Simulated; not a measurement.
# Cs3H: balancing the decomposition

The calculation used DFT PBE, scalar-relativistic, plane waves, PAW. All cells share a 420 eV cutoff and Γ-centred k meshes spaced at most about 0.3 Å⁻¹ (about 0.25 or finer for metals, 2π included). No spin polarisation.

Energies over the elements count from the elements' standard structures at the same level (H₂ as a molecule), with no fitted energy shifts.

All energies are static (0 K, no zero-point motion). With hydrogen, zero-point motion can shift formation energies by some tens of meV/atom.

A trial structure of Cs3H (reached from: Ta3Sn type (Pm-3n); relaxed: space group Pm-3n (No. 223), a = 8.463 Å) has a formation energy of 0.353 eV/atom. At its composition the lowest mixture among the elements and 1 reference phase computed alike (others may be missing) consists of these:

```
      phase         source  ΔE_f (eV/atom)
 Cs (solid)        element          -0.003
CsH (Fm-3m)  textbook type          -0.161
```

The lowest database cell of Cs (-0.003) lies slightly below the reference, hence the non-zero entry.

Q: Write the balanced decomposition and find its energy per atom, per formula unit and per mole of formula units.

A: Balancing Cs and H gives Cs3H → 2 Cs + CsH. The left side holds 4 atoms, and the products take 2/4 (Cs) and 2/4 (CsH) of them. The mixture therefore lies at 2/4 × (-0.003) + 2/4 × (-0.161) = -0.082 eV/atom. The reaction energy is -0.082 − (0.353) = -0.435 eV/atom. Times 4 atoms that is -1.740 eV per Cs3H, and times 96.485 it is -168 kJ per mole of Cs3H. Decomposition is downhill, so the trial structure is unstable against this mixture.
